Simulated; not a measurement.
MgSe (rock salt, space group No. 225), PBEsol (plane waves, PAW). The conduction-band minimum lies at X, with 3 equivalent valleys. Second derivatives d²E/dk² of the lowest band at one valley (eV·Å²), along Cartesian directions:

```csv
direction,d²E/dk²
[100],15.69
[010],32.48
[001],32.48
[110],24.09
[101],24.09
[011],32.44
```

Find the principal effective masses, the density-of-states mass and the conductivity mass.

Off-diagonal terms follow from H_xy = H[110] − (H_xx + H_yy)/2, and m*/mₑ = 7.620 eV·Å² over each eigenvalue: 0.23, 0.23, 0.49. One valley's DOS mass (m₁m₂m₃)^(1/3) = 0.30, conductivity mass 3/(Σ 1/mᵢ) = 0.28 mₑ.

What effective density of states Nc follows at 300 K for parabolic valleys?

Nc = 2.509e19 × 3 × (0.30)^(3/2) ≈ 1.2e19 cm⁻³.

Space group Fm-3m (rock salt). Symmetry was held in the PBEsol relaxation. The volume moved by -30 % from the start of the relaxation. Scalar-relativistic: spin–orbit coupling is off unless named, which matters more the heavier the elements.

Potentials: the later of the program's two PAW sets.

Edges and masses are those of Kohn–Sham bands, whose gap is no quasiparticle gap.
